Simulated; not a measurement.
TaTe:
```
TaTe
1.0
    1.77963    -5.03339     0.00000
    1.77963     5.03339     0.00000
    0.00000     0.00000     4.68994
Te Ta
2 2
Cartesian
  1.77963  -1.38371   1.17248
  1.77963   1.38371   3.51745
  1.77963  -4.24161   1.17248
  1.77963   4.24161   3.51745
```

Relaxed with PBEsol.

**Question.** Which orbitals make up the states near the Fermi level at the PBEsol level (PAW)?

**Answer.** Within 0.5 eV of the Fermi level: Ta 5d 74 %, Te 5p 11 %, outside the projected shells 8 %. Projections are on Löwdin-orthogonalised atomic valence shells; empty p or d shells of many metals are not among them.

**Question.** Tabulate the density of states.

**Answer.** States/eV per cell of 4 atoms, in 0.25 eV bins, energy from the Fermi level.

```csv
E (eV),total,Ta 5d,Te 5p,Ta 6s
-7.85,0.60,0.08,0.34,0.15
-7.60,0.94,0.13,0.54,0.22
-7.35,1.15,0.17,0.68,0.24
-7.10,1.48,0.24,0.89,0.27
-6.85,2.17,0.38,1.36,0.32
-6.60,3.72,0.84,2.46,0.29
-6.35,2.13,0.51,1.33,0.19
-6.10,1.52,0.43,0.88,0.13
-5.85,2.41,0.71,1.43,0.16
-5.60,2.65,0.77,1.63,0.14
-5.35,2.60,0.73,1.62,0.12
-5.10,2.87,0.74,1.83,0.13
-4.85,2.29,0.62,1.47,0.08
-4.60,1.53,0.50,0.91,0.05
-4.35,2.02,0.69,1.18,0.07
-4.10,2.35,0.78,1.41,0.07
-3.85,3.10,0.96,1.96,0.07
-3.60,3.63,1.21,2.25,0.07
-3.35,3.30,1.21,1.94,0.05
-3.10,2.79,1.08,1.61,0.04
-2.85,1.66,0.65,0.94,0.03
-2.60,0.84,0.43,0.35,0.05
-2.35,0.85,0.57,0.15,0.10
-2.10,1.95,1.46,0.25,0.16
-1.85,4.55,3.72,0.38,0.27
-1.60,4.54,3.79,0.32,0.24
-1.35,3.30,2.78,0.22,0.16
-1.10,1.53,1.16,0.16,0.13
-0.85,1.48,1.07,0.16,0.14
-0.60,1.34,0.98,0.15,0.10
-0.35,1.76,1.28,0.21,0.10
-0.10,2.79,2.05,0.33,0.11
0.15,3.51,2.62,0.38,0.12
0.40,3.03,2.28,0.33,0.08
0.65,3.60,2.68,0.37,0.13
0.90,4.09,3.01,0.43,0.17
1.15,4.47,3.18,0.51,0.20
1.40,4.36,3.12,0.50,0.18
1.65,4.11,2.93,0.42,0.21
1.90,4.11,2.83,0.45,0.23
2.15,3.53,2.38,0.48,0.18
2.40,3.93,2.50,0.60,0.23
2.65,2.84,1.81,0.51,0.18
2.90,3.32,2.01,0.69,0.25
```

Space group Cmcm. The start of the workflow was typed in or built on a structure type; neither database checked (COD, Materials Project) lists it. Whether it is the stable phase at ambient conditions was not checked. The cell was relaxed with PBEsol under the symmetry of its start; whether a distortion lowers the energy is not shown. The run is not spin-polarised. Spin–orbit coupling is left out wherever it is not named.

Potentials: the earlier of the program's two PAW sets. The files were generated under PBE; for other functionals the program regenerates the frozen cores, and for LDA and PBEsol the local potential too.
